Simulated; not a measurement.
TiS₂:
```yaml
crystal:
  lattice:
    - [3.41531, 0.00000, 0.00000]
    - [-1.70766, 2.95775, 0.00000]
    - [0.00000, 0.00000, 5.79030]
  atoms:
    - { symbol: Ti, position: [0.00000, 0.00000, 0.00000] }
    - { symbol: S, position: [0.33333, 0.66667, 0.24214] }
    - { symbol: S, position: [0.66667, 0.33333, 0.75786] }
```

Relaxed with r²SCAN+D4.

Task: Map the valence electron density (e/Å³), cut off at 0.9 on the plane through (0.000, 0.000, 0.000) spanned by u = [0, 0, 1] and v = [1, -1, 0] in lattice vectors, from plane-wave PAW r²SCAN+D4.

Result: x is the fraction of u, y of v (the angle between them is 90°; rows are the nearest grid lines); atoms in the plane: Ti at (0.00, 0.00), S at (0.24, 0.33), S at (0.76, 0.67).
```
|999992100000000000000001299999|
|999982100000000000000001289999|
|999831110000000000001122349999|
|995321110000000000112334445899|
|322111110000000001234566655443|
|111000000000000012589999997431|
|110000000000000024799999998531|
|210000000000000125999636999532|
|210000000000000125999403999632|
|110000000000000024799999998531|
|111111111100000012589999996421|
|111122222211000011357899864321|
|123468998753110000112222221111|
|124699999985210000001111111111|
|135899999997420000000000000011|
|236999304999521000000000000012|
|235999636999521000000000000012|
|135899999997420000000000000011|
|134799999985210000000000000111|
|344556665432100000000011111223|
|998544433211000000000011123599|
|999943221100000000000011138999|
|999982100000000000000001289999|
|999992100000000000000001299999|
```
Scale: ten equal steps from 0.013 (start of '0') to 0.900 (end of '9'), in the order '0123456789'; x runs from 0.000 to 1.00, y from 0.000 (bottom) to 1.00 (top).

The density is the valence pseudo-density with augmentation charge, so density and ELF within about 1 Å of a nucleus are not all-electron values.

Space group P-3m1 (CdI2 type). The cell was relaxed with r²SCAN+D4 under the symmetry of its start; phonons on a q-mesh show no instability. The run is not spin-polarised.

Potentials: the earlier of the program's two PAW sets.
